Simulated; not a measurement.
NbAu2:
```
CELL_PARAMETERS angstrom
      4.69074     0.00000     0.00000
     -2.34537     4.06230     0.00000
      0.00000     0.00000     2.76150
ATOMIC_POSITIONS crystal
  Nb 0.00000 0.00000 0.00000
  Au 0.66667 0.33333 0.50000
  Au 0.33333 0.66667 0.50000
```

Relaxed with PBE. Special points in fractions of this cell's reciprocal vectors: Γ (0.000, 0.000, 0.000); M (0.500, 0.000, 0.000); K (0.333, 0.333, 0.000); A (0.000, 0.000, 0.500); L (0.500, 0.000, 0.500); H (0.333, 0.333, 0.500).

### Question
List the band energies nearest the Fermi level at these points for DFT-PBE with PAW potentials.

### Answer
In eV from the Fermi level; about four levels below and three above (degenerate sets whole), none deeper than 8.9 eV; points with the same levels are listed once.

```
k                          below                above
-  -----------------------------  -------------------
Γ  -3.28 -3.28 -2.34 -2.07 -2.07       2.61 2.65 2.65
M        -3.04 -2.80 -2.19 -0.65       0.52 0.63 2.35
K        -3.68 -2.97 -2.88 -1.91  0.49 0.49 2.56 2.56
A        -4.84 -4.84 -3.24 -1.88       0.07 0.07 0.32
L        -3.08 -2.30 -1.05 -0.87       0.50 0.84 1.17
H        -1.01 -1.01 -0.83 -0.83  1.38 2.71 3.64 3.64
```

Space group P6/mmm. The first step of the workflow began from a Materials Project structure, measured or hypothetical; the Crystallography Open Database files this formula in space group No. 191, but the cells were not matched. Whether it is the stable phase at ambient conditions was not checked. Symmetry was held in the PBE relaxation; its stability against distortions is not shown here. No spin polarisation was allowed. Spin–orbit coupling is left out wherever it is not named.

Potentials: the later of the program's two PAW sets.
